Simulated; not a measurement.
ReB$_{2}$:
```yaml
crystal:
  lattice:
    - [2.91023, 0.00000, 0.00000]
    - [-1.45512, 2.52034, 0.00000]
    - [0.00000, 0.00000, 7.49635]
  atoms:
    - { symbol: Re, position: [0.66667, 0.33333, 0.75000] }
    - { symbol: Re, position: [0.33333, 0.66667, 0.25000] }
    - { symbol: B, position: [0.66667, 0.33333, 0.45235] }
    - { symbol: B, position: [0.33333, 0.66667, 0.54765] }
    - { symbol: B, position: [0.33333, 0.66667, 0.95235] }
    - { symbol: B, position: [0.66667, 0.33333, 0.04765] }
```

Relaxed with PBE. Special points in fractions of this cell's reciprocal vectors: Γ (0.000, 0.000, 0.000); M (0.500, 0.000, 0.000); K (0.333, 0.333, 0.000); A (0.000, 0.000, 0.500); L (0.500, 0.000, 0.500); H (0.333, 0.333, 0.500).

Problem. List the band energies nearest the Fermi level at these points for PBE in a plane-wave PAW code.

Solution. In eV from the Fermi level; about four levels below and three above (degenerate sets whole), none deeper than 8.9 eV; points with the same levels are listed once.

```json
[
 {"k": "Γ", "below": "-2.27 -2.27 -2.09 -2.09", "above": "0.22 0.22 2.35 2.35"},
 {"k": "M", "below": "-2.73 -1.94 -1.80 -0.96", "above": "2.60 2.79 3.80"},
 {"k": "K", "below": "-2.92 -2.92 -2.37 -0.81", "above": "1.96 1.96 3.78"},
 {"k": "A", "below": "-0.98 -0.98 -0.98 -0.98", "above": "3.74 3.74 3.74 3.74"},
 {"k": "L", "below": "-3.64 -3.64 -1.34 -1.34", "above": "1.85 1.85 2.97 2.97"},
 {"k": "H", "below": "-4.00 -4.00 -2.59 -2.59", "above": "0.80 0.80 2.39 2.39"}
]
```

Space group P6_3/mmc. The first step of the workflow began from a Materials Project structure, measured or hypothetical; the Crystallography Open Database files this formula in space group No. 194, but the cells were not matched. Its standing as an ambient phase is unchecked. Symmetry was held in the PBE relaxation; its stability against distortions is not shown here. No spin polarisation was allowed. Spin–orbit coupling is left out wherever it is not named.

Potentials: the later of the program's two PAW sets.
